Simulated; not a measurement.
The end point of a relaxation of TiO2. Method: PBE (plane waves to 420 eV, PAW, scalar-relativistic).

```xyz
12
Lattice="7.3582 0.0000 0.0000 0.0000 3.1818 0.0000 0.0000 0.0000 5.1018" Properties=species:S:1:pos:R:3 pbc="T T T"
O      4.4770     2.3863     1.9504
O      0.7979     2.3863     0.6005
O      6.5604     0.7954     4.5013
O      2.8813     0.7954     3.1514
O      4.7235     2.3863     4.4150
O      1.0443     2.3863     3.2377
O      6.3139     0.7954     1.8641
O      2.6348     0.7954     0.6868
Ti     4.9723     0.7954     3.2290
Ti     1.2932     0.7954     4.4238
Ti     6.0650     2.3863     0.6781
Ti     2.3859     2.3863     1.8728
```

Question: Find the space group and the Wyckoff positions (tolerance 0.01 Å).

Answer: Space group Pnma (No. 62); a = 7.358 Å, b = 3.182 Å, c = 5.102 Å, α = 90.00°, β = 90.00°, γ = 90.00°

| atom | site | symmetry | x | y | z |
|---|---|---|---|---|---|
| O | 4c | .m. | 0.1084 | 0.7500 | 0.1177 |
| O | 4c | .m. | 0.3581 | 0.2500 | 0.1346 |
| Ti | 4c | .m. | 0.1758 | 0.2500 | 0.8671 |

Question: Give the shortest distances between elements (the closest pairs, up to four, under 3.6 Å).

Answer: O–Ti 1.91 Å; O–O 2.43 Å; Ti–Ti 3.18 Å.

The volume per atom is 9.95 Å³.

No spin polarisation in the result.

The run could not lose the symmetry of its start.

The first start was generated by placing the elements on the sites of a structure type. A measured structure of TiO2 has the same space group, Pnma (No. 62); the sites were not compared with it. Another known form has space group No. 61.
